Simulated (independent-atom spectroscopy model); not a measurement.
## Ion backscattering of SiCu₈Se₆

Material: SiCu₈Se₆, density 6.24 g/cm³ (from a DFT-relaxed cell). Simulated ion backscattering from a thin film (Rutherford cross sections with L'Ecuyer screening, mean atomic weights, no energy loss or resonances); ideal resolution, and atoms about as light as the ion give no peak.

Conditions: 1.5 MeV ⁴He ions, scattering angle 165°.

| energy (keV) | assignment | relative intensity | kinematic factor | cross section (b/sr) |
| --- | --- | --- | --- | --- |
| 853 | Si | 2.7 | 0.5688 | 0.448 |
| 1171 | Cu | 96.9 | 0.7804 | 1.98 |
| 1229 | Se | 100.0 | 0.8192 | 2.72 |

Problem. How do the shares of the listed intensity compare with the atomic fractions?

Solution. Se: 50.1 % of the intensity, 40.0 % of the atoms; Cu: 48.5 % of the intensity, 53.3 % of the atoms; Si: 1.4 % of the intensity, 6.7 % of the atoms. The Rutherford cross section grows roughly as Z².
